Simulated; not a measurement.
A run. Input:

Input:
```yaml
crystal:
  lattice:
    - [3.581376676, 0.0, 0.0]
    - [-1.790688338, 3.1328921029, 0.0]
    - [0.0, 0.0, 46.0]
  periodic: [true, true, false]
  atoms:
    - { symbol: As, position: [0.3333333333, 0.6666666667, 0.3921077721] }
    - { symbol: Si, position: [0.6666666667, 0.3333333333, 0.4163251709] }
    - { symbol: As, position: [0.6666666667, 0.3333333333, 0.4675140426] }
    - { symbol: Mo, position: [0.0, 0.0, 0.5] }
    - { symbol: As, position: [0.6666666667, 0.3333333333, 0.5324859574] }
    - { symbol: Si, position: [0.6666666667, 0.3333333333, 0.5836748291] }
    - { symbol: As, position: [0.3333333333, 0.6666666667, 0.6078922279] }
kpoints:
  mp_grid: { grid: [12, 12, 1] }
basis: { xc_grid: 2 }
hamiltonian:
  xc: pbe
  pseudopotentials: { paw: { folder: ./paw }, kind: paw }
scf:
  occupations: { method: gaussian, width: 0.005 }
relax:
  f_tol: 0.005
  max_steps: 150
output:
  eigenvalues: true
  stress: true
  write_potential: true
  volumetric_format: []
```

Output (shortened):

```
WARN output.stress: scf.convergence.dr2_threshold = 2.5e-8 eV (the default of a walk held to its f_tol) is looser than the 7e-10 eV advised for a printed …
Pseudopotential: As, paw, valence charge 15
Pseudopotential: Si, paw, valence charge 4
Pseudopotential: Mo, paw, valence charge 14
Functional definition: PBE
Crystal: 7 atoms, lattice volume = 516.123 Å³
Basis set: ecut = 420 eV, 9951 PW (Γ), exchange–correlation on 48×50×640 points (8 copies of the dense FFT grid, shifted against one another)
Bands: 50, of which v1, the nominal top of the filled ones, is band 41 counted from 1 (40 counted from 0)
Symmetry: 4 space group operations
Space group: Amm2 (ITA 38), of the structure as read, at distance tolerance 8.0e-5 Å
k-points: 43 of 144 (time reversal used)
SCF iter   1: F=—  HF=-25654.151157 eV  |F-HF|=—  |Δ(HF+E_count)|=         —  Δρ=2.84e-2  dr2=5.46e0  ethr=3.10e-3  ⟨swp⟩=12.2  Hψ=11918  notcnv=0
preconditioner: auto → Resta (q_TF=auto, 2.008 Å⁻¹)
SCF iter   2: F=—  HF=-25653.616561 eV  |F-HF|=—  |Δ(HF+E_count)|=   5.35e-1  Δρ=1.91e-2  dr2=5.49e0  ethr=3.10e-3  ⟨swp⟩=4.2  Hψ=5621  notcnv=0  defer=128
SCF iter   3: F=—  HF=-25653.158434 eV  |F-HF|=—  |Δ(HF+E_count)|=   4.58e-1  Δρ=1.21e-2  dr2=1.84e0  ethr=3.10e-3  ⟨swp⟩=3.9  Hψ=3891  notcnv=0  defer=119
SCF iter   4: F=—  HF=-25653.005634 eV  |F-HF|=—  |Δ(HF+E_count)|=   1.53e-1  Δρ=5.53e-3  dr2=2.69e-1  ethr=2.24e-3  ⟨swp⟩=3.4  Hψ=3466  notcnv=0  defer=130
SCF iter   5: F=—  HF=-25652.964161 eV  |F-HF|=—  |Δ(HF+E_count)|=   4.15e-2  Δρ=1.85e-3  dr2=1.62e-2  ethr=3.28e-4  ⟨swp⟩=3.7  Hψ=3345  notcnv=0  defer=130
SCF iter   6: F=—  HF=-25652.962911 eV  |F-HF|=—  |Δ(HF+E_count)|=   1.25e-3  Δρ=5.19e-4  dr2=1.48e-3  ethr=1.97e-5  ⟨swp⟩=3.5  Hψ=3984  notcnv=0  defer=130
SCF iter   7: F=—  HF=-25652.963496 eV  |F-HF|=—  |Δ(HF+E_count)|=   5.85e-4  Δρ=1.58e-4  dr2=1.60e-4  ethr=1.80e-6  ⟨swp⟩=3.6  Hψ=3835  notcnv=0  defer=130
SCF iter   8: F=—  HF=-25652.963516 eV  |F-HF|=—  |Δ(HF+E_count)|=   2.00e-5  Δρ=4.09e-5  dr2=9.83e-6  ethr=1.95e-7  ⟨swp⟩=3.1  Hψ=4067  notcnv=0  defer=130
iter 9 did not close the SCF: its close was put off until two iterations running show no level that it waits for move by more than its bar …
SCF iter   9: F=-25652.963524 eV  HF=-25652.963524 eV  |F-HF|=2.92e-7  |Δ(HF+E_count)|=   7.92e-6  Δρ=8.99e-6  dr2=3.91e-7  ethr=7.62e-10  ⟨swp⟩=28.1  Hψ=27614  notcnv=0
iter 10 did not close the SCF: its close was put off until two iterations running show no level that it waits for move by more than its bar …
SCF iter  10: F=-25652.963524 eV  HF=-25652.963524 eV  |F-HF|=2.38e-8  |Δ(HF+E_count)|=   4.55e-7  Δρ=2.52e-6  dr2=2.39e-8  ethr=4.77e-10  ⟨swp⟩=12.3  Hψ=19845  notcnv=0
SCF iter  11: F=-25652.963524 eV  HF=-25652.963524 eV  |F-HF|=3.17e-10  |Δ(HF+E_count)|=   3.41e-8  Δρ=9.36e-7  dr2=5.08e-9  ethr=2.92e-11  ⟨swp⟩=10.8  Hψ=16482  notcnv=0
SCF 1 converged in 11 iterations: F = -25652.963524 eV  dr2 = 5.08e-9
relax step   1: F+E_penalty+E_count = -25652.96352441 eV  Δ(F+E_penalty+E_count) = +0.000e0 eV  max|allowed force component| = 9.307e-2 eV/Å  Δτ_max = 0.0000 Å  (11 SCF iters, dr2 threshold 6.25e-7 eV, accepted)
Crystal: 7 atoms, lattice volume = 516.123 Å³
iter 1 solved again at ethr=3.62e-6 eV; its pass at ethr=3.10e-3 eV (dr2=2.97e-3 eV) is discarded
SCF iter   1: F=—  HF=-25652.964701 eV  |F-HF|=—  |Δ(HF+E_count)|=         —  Δρ=8.09e-4  dr2=3.03e-3  ethr=3.62e-6  ⟨swp⟩=4.0  Hψ=7195  notcnv=0  defer=130
preconditioner: auto → Resta (q_TF=auto, 2.008 Å⁻¹)
SCF iter   2: F=—  HF=-25652.964835 eV  |F-HF|=—  |Δ(HF+E_count)|=   1.34e-4  Δρ=5.26e-4  dr2=4.89e-3  ethr=3.62e-6  ⟨swp⟩=3.9  Hψ=3457  notcnv=0  defer=130
SCF iter   3: F=—  HF=-25652.964538 eV  |F-HF|=—  |Δ(HF+E_count)|=   2.97e-4  Δρ=3.96e-4  dr2=1.57e-3  ethr=3.62e-6  ⟨swp⟩=4.0  Hψ=3576  notcnv=0  defer=130
SCF iter   4: F=—  HF=-25652.964445 eV  |F-HF|=—  |Δ(HF+E_count)|=   9.30e-5  Δρ=1.71e-4  dr2=2.28e-4  ethr=1.92e-6  ⟨swp⟩=2.6  Hψ=3014  notcnv=0  defer=130
SCF iter   5: F=—  HF=-25652.964317 eV  |F-HF|=—  |Δ(HF+E_count)|=   1.27e-4  Δρ=5.15e-5  dr2=3.14e-5  ethr=2.79e-7  ⟨swp⟩=2.1  Hψ=2887  notcnv=0  defer=130
SCF iter   6: F=—  HF=-25652.964316 eV  |F-HF|=—  |Δ(HF+E_count)|=   1.98e-6  Δρ=8.76e-6  dr2=1.43e-6  ethr=3.83e-8  ⟨swp⟩=2.7  Hψ=2908  notcnv=0  defer=130
SCF iter   7: F=-25652.964315 eV  HF=-25652.964315 eV  |F-HF|=3.09e-8  |Δ(HF+E_count)|=   2.54e-7  Δρ=2.55e-6  dr2=8.24e-8  ethr=6.60e-10  ⟨swp⟩=26.8  Hψ=25046  notcnv=0
SCF 2 converged in 7 iterations: F = -25652.964315 eV  dr2 = 8.24e-8
  Residual-converged pass: ⟨swp⟩=1.0  Hψ=2323  notcnv=0  max |occ|·‖R‖ = 7.0e-9 eV (tolerance 1.0e-8 eV)  dr2=8.24e-8  dr2_onsite=4.15e-9  max |Δocc| = 0.0e0
relax step   2: F+E_penalty+E_count = -25652.96431522 eV  Δ(F+E_penalty+E_count) = -7.908e-4 eV  max|allowed force component| = 9.811e-2 eV/Å  Δτ_max = 0.0214 Å  (7 SCF iters, dr2 threshold 5.41e-7 eV, accepted)
Crystal: 7 atoms, lattice volume = 516.123 Å³
SCF iter   1: F=—  HF=-25652.965404 eV  |F-HF|=—  |Δ(HF+E_count)|=         —  Δρ=3.73e-4  dr2=6.03e-4  ethr=8.20e-6  ⟨swp⟩=4.7  Hψ=4401  notcnv=0  defer=130
preconditioner: auto → Resta (q_TF=auto, 2.008 Å⁻¹)
SCF iter   2: F=—  HF=-25652.965402 eV  |F-HF|=—  |Δ(HF+E_count)|=   2.45e-6  Δρ=2.32e-4  dr2=7.68e-4  ethr=7.35e-7  ⟨swp⟩=3.1  Hψ=3693  notcnv=0  defer=130
SCF iter   3: F=—  HF=-25652.965381 eV  |F-HF|=—  |Δ(HF+E_count)|=   2.05e-5  Δρ=1.94e-4  dr2=5.55e-4  ethr=7.35e-7  ⟨swp⟩=3.4  Hψ=3508  notcnv=0  defer=130
SCF iter   4: F=—  HF=-25652.965230 eV  |F-HF|=—  |Δ(HF+E_count)|=   1.51e-4  Δρ=5.09e-5  dr2=1.81e-5  ethr=6.76e-7  ⟨swp⟩=2.4  Hψ=2846  notcnv=0  defer=130
SCF iter   5: F=—  HF=-25652.965226 eV  |F-HF|=—  |Δ(HF+E_count)|=   3.57e-6  Δρ=1.74e-5  dr2=5.84e-6  ethr=2.21e-8  ⟨swp⟩=3.3  Hψ=3359  notcnv=0  defer=130
SCF iter   6: F=-25652.965226 eV  HF=-25652.965226 eV  |F-HF|=2.40e-7  |Δ(HF+E_count)|=   3.55e-7  Δρ=7.56e-6  dr2=4.20e-7  ethr=7.34e-10  ⟨swp⟩=23.7  Hψ=23802  notcnv=0
SCF 3 converged in 6 iterations: F = -25652.965226 eV  dr2 = 4.20e-7
relax step   3: F+E_penalty+E_count = -25652.96522569 eV  Δ(F+E_penalty+E_count) = -9.105e-4 eV  max|allowed force component| = 9.724e-3 eV/Å  Δτ_max = 0.0082 Å  (6 SCF iters, dr2 threshold 6.02e-7 eV, accepted)
Crystal: 7 atoms, lattice volume = 516.123 Å³
SCF iter   1: F=—  HF=-25652.965276 eV  |F-HF|=—  |Δ(HF+E_count)|=         —  Δρ=1.92e-5  dr2=2.01e-6  ethr=2.66e-8  ⟨swp⟩=2.7  Hψ=3956  notcnv=0  defer=130
preconditioner: auto → Resta (q_TF=auto, 2.008 Å⁻¹)
SCF iter   2: F=—  HF=-25652.965235 eV  |F-HF|=—  |Δ(HF+E_count)|=   4.10e-5  Δρ=1.15e-5  dr2=2.38e-6  ethr=2.45e-9  ⟨swp⟩=2.6  Hψ=3313  notcnv=0  defer=130
SCF iter   3: F=—  HF=-25652.965235 eV  |F-HF|=—  |Δ(HF+E_count)|=   1.93e-8  Δρ=1.02e-5  dr2=1.84e-6  ethr=2.45e-9  ⟨swp⟩=3.0  Hψ=2878  notcnv=0  defer=130
SCF iter   4: F=—  HF=-25652.965235 eV  |F-HF|=—  |Δ(HF+E_count)|=   1.11e-7  Δρ=3.01e-6  dr2=6.84e-8  ethr=2.25e-9  ⟨swp⟩=2.4  Hψ=2924  notcnv=0  defer=130
SCF iter   5: F=-25652.965235 eV  HF=-25652.965235 eV  |F-HF|=1.10e-9  |Δ(HF+E_count)|=   8.59e-9  Δρ=9.92e-7  dr2=7.80e-9  ethr=3.05e-11  ⟨swp⟩=19.9  Hψ=19172  notcnv=0
SCF 4 converged in 5 iterations: F = -25652.965235 eV  dr2 = 7.80e-9
relax step   4: F+E_penalty+E_count = -25652.96523529 eV  Δ(F+E_penalty+E_count) = -9.598e-6 eV  max|allowed force component| = 6.154e-4 eV/Å  Δτ_max = 0.0006 Å  (5 SCF iters, accepted)
the relaxation is at rest under the 4 symmetry operations that the run kept from its start: a minimum is not shown …
SCF converged after 5 iterations
Stability not checked: this state was not tested for a lower state beside it, because too few of the mixer's solves of this state at the end of the SCF gave a …
Free energy (F): -25652.965235 eV
Harris-Foulkes:  -25652.965235 eV  (|F-HF|=1.10e-9)
Internal energy: -25652.965235 eV  (E = F + TS)
E sigma→0 (E₀):  -25652.965235 eV
Fermi energy:    -4.482593 eV
--- Per-component energies (eV) ---
  E_band       = -2312.523155
  E_kinetic    = 893.080419
  E_local      = -421705.100932  (includes V_loc(G=0)·N_el)
  E_nonlocal   = -1377.373510
  E_hartree    = 210549.993308
  E_xc         = -570.253076
  E_vxc        = -609.561199  (∫ρ·V_xc dr)
  E_paw        = -12289.678117  (= ΣΔE_a)
  E_vpaw       = -613.552811  (= ΣTr[D̂ρ^β])
  E_aug_tail   = 0.000092  (compensation charges beyond the density's cutoff)
  E_ewald      = 198846.366580
  E_smearing   =  0.000000  (= −TS)
  E_closure    =  0.000000  (closes the sum)
  Σ components = -25652.965235   (vs F -25652.965235, Δ=0.00e0)
  [band-id]    e_kinetic+e_local+e_nonlocal+2·e_hartree+e_vxc+e_vpaw+e_augmentation_tail = -2312.521325   (vs E_band -2312.523155, Δ=1.83e-3)
--- Forces (eV/Å), atoms counted from 1 ---
  atom   1  As     0.00000000    -0.00021593    -0.00061541
  atom   2  Si     0.00000000    -0.00011722     0.00043731
  atom   3  As     0.00000000     0.00032858     0.00016663
  atom   4  Mo     0.00000000     0.00000920     0.00000000
  atom   5  As     0.00000000     0.00032858    -0.00016663
  atom   6  Si     0.00000000    -0.00011722    -0.00043731
  atom   7  As     0.00000000    -0.00021593     0.00061541
  max |Σ_I F_I| component: 6.76e-8 eV/Å
--- 2D stress c σ (N/m, compression-positive) ---
        1.854787       0.000000       0.000000
        0.000000       0.511619       0.000000
        0.000000       0.000000       0.000000
  P = ½ c Tr σ = 1.1832 N/m
--- Band table (eV; the first three rows and the last of 43) ---
  k-point 0: bands = ["-65.5674", "-40.1558", "-40.1546", "-40.1365", "-40.1365", "-40.1364", "-40.1364", "-40.0998", "-40.0945", "-40.0945", "-40.0929", "-40.0929", "-40.0886", "-40.0800", "-40.0800", "-40.0730", "-40.0721", "-40.0453", "-40.0445", …
  k-point 1: bands = ["-65.5669", "-40.1554", "-40.1533", "-40.1365", "-40.1365", "-40.1361", "-40.1361", "-40.0996", "-40.0946", "-40.0946", "-40.0929", "-40.0929", "-40.0902", "-40.0798", "-40.0798", "-40.0740", "-40.0731", "-40.0444", "-40.0443", …
  k-point 2: bands = ["-65.5657", "-40.1577", "-40.1460", "-40.1366", "-40.1366", "-40.1351", "-40.1351", "-40.0987", "-40.0968", "-40.0950", "-40.0950", "-40.0930", "-40.0930", "-40.0793", "-40.0793", "-40.0771", "-40.0731", "-40.0436", "-40.0421", …
  k-point 42: bands = ["-65.5603", "-40.1787", "-40.1357", "-40.1357", "-40.1351", "-40.1323", "-40.1323", "-40.1076", "-40.0953", "-40.0953", "-40.0947", "-40.0947", "-40.0869", "-40.0783", "-40.0768", "-40.0768", "-40.0732", "-40.0412", "-40.0356", …
  ° read free of the cell's end (the report's vacuum.weakly_bound_levels)
--- Relaxed structure (4 steps of the walk, 4 accepted, 0 SCFs on fresh bases) ---
  F+E_penalty+E_count = -25652.96523529 eV   max|allowed force component| = 6.154e-4 eV/Å
  cell:  # Å, volume = 516.1231 Å³
    - [3.581376676, 0.0, 0.0]
    - [-1.790688338, 3.1328921029, 0.0]
    - [0.0, 0.0, 46.0]
  atoms:
    - { symbol: As, position: [0.33409113949046004, 0.6681822789809201, 0.3918430499266203] }
    - { symbol: Si, position: [0.6665046580923062, 0.33300931618461205, 0.4162129024663638] }
    - { symbol: As, position: [0.6665658183524148, 0.33313163670482937, 0.46737893407436026] }
    - { symbol: Mo, position: [-0.0009898985703613561, -0.0019797971407227123, 0.5] }
    - { symbol: As, position: [0.6665658183524148, 0.33313163670482937, 0.5326210659256397] }
    - { symbol: Si, position: [0.6665046580923062, 0.33300931618461205, 0.5837870975336362] }
    - { symbol: As, position: [0.33409113949046004, 0.6681822789809201, 0.6081569500733796] }
```

Cost: around 7 core-minutes (rough) on shared cores.

This run is a variant of the relaxed cell: strain -1 % along x, +0 % along y, atoms relaxed.

The layer was typed in or built on a layer type; whether it exists free-standing was not checked. The strained cell keeps its size and symmetry.

Potentials: the earlier of the program's two PAW sets.

The program is a plane-wave DFT code.
